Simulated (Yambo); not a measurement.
Yambo input for a free-standing WSe₂ monolayer (symmetry P-6m2, slab cell 16.3 Å high) (a = 3.2713 Å, b = 3.2713 Å, c = 16.3000 Å, α = 90.00°, β = 90.00°, γ = 120.00°), on PBE (pw.x of Quantum ESPRESSO, ONCV potentials, without SOC) wavefunctions on a 24×24×1 mesh:

```
rim_cut
optics
chi
dipoles
kernel
RandQpts= 1000000
RandGvec= 2 Ry
CUTGeo= "slab z"
FFTGvecs= 30 Ry
Chimod= "HARTREE"
NGsBlkXd= 2 Ry
% QpntsRXd
 1 | 1 |
%
% BndsRnXd
 12 | 51 |
%
GrFnTpXd= "R"
% EnRngeXd
 0.0 | 20.0 | eV
%
% DmRngeXd
 0.2 | 0.2 | eV
%
CGrdSpXd= 50
ETStpsXd= 161
% LongDrXd
 1.0 | 0.0 | 0.0 |
%
```

First lines of the file o-*.alpha_q1_inv_rpa_dyson:

```
Polarizability  ( -<<X>> ) @ Q(1):   1.00000000     0.00000000     0.00000000    [q->0 direction]
#
# Polarizability units: length
#
# [ X ] Hartree size     :   57
# [GEN] GF Energies     : Perdew, Burke & Ernzerhof(X)+Perdew, Burke & Ernzerhof(C)
# [GEN] Green`s Function     : Retarded
#
# [GEN] Gauge     : Length
# [GEN] [r,Vnl] included     : yes
#
#    E[1] [eV]     Im(alpha)     Re(alpha)     Im(alpha_o)     Re(alpha_o)
#
     0.000000     0.95204E-12     13.71661     0.59975E-17     14.23653
     0.125000     0.061796     13.73543     0.065074     14.25633
     0.250000     0.125290     13.79236     0.131984     14.31625
     0.375000     0.192338     13.88889     0.202738     14.41790
     0.500000     0.265136     14.02767     0.279723     14.56413
     0.625000     0.346494     14.21267     0.366001     14.75925
     0.750000     0.440249     14.44963     0.465778     15.00947
     0.875000     0.551999     14.74660     0.585216     15.32355
     1.000000     0.690471     15.11486     0.733970     15.71378
     1.125000     0.870324     15.57020     0.928334     16.19740
     1.250000     1.118392     16.13428     1.198271     16.79811
     1.375000     1.488633     16.83302     1.604283     17.54411
     1.500000     2.095771     17.67278     2.275319     18.44073
     1.625000     3.127263     18.51633     3.420914     19.32893
     1.750000     4.562586     18.96272     5.005360     19.75035
     1.875000     5.760014     18.72346     6.279307     19.42003
     2.000000     6.315229     18.94701     6.891356     19.64155
     2.125000     7.420242     19.51284     8.127797     20.17825
     2.250000     8.655152     20.18980     9.524877     20.83748
     2.375000     11.04601     21.33038     12.30444     21.85875
     2.500000     15.03078     20.98170     16.69117     20.88053
     2.625000     18.77819     18.09667     20.18954     16.93143
     2.750000     20.16780     13.35762     20.35992     11.66810
     2.875000     18.49100     9.632528     17.71216     8.565674
     3.000000     16.19350     8.450521     15.25206     8.130234
     3.125000     14.96590     8.847385     14.20151     8.949170
     3.250000     15.38837     9.394669     14.78057     9.625279
     3.375000     16.51633     8.729336     15.90081     9.035892
     3.500000     16.84115     7.406936     16.19172     7.897238
     3.625000     17.06630     6.435763     16.46839     7.153859
     3.750000     17.33238     5.113033     16.87772     6.024952
```
(The file goes on to the top of the energy range; α is in bohr.) Convergence of the RPA response with its 24×24×1 mesh was not tested.

Geometry relaxed with PBEsol.
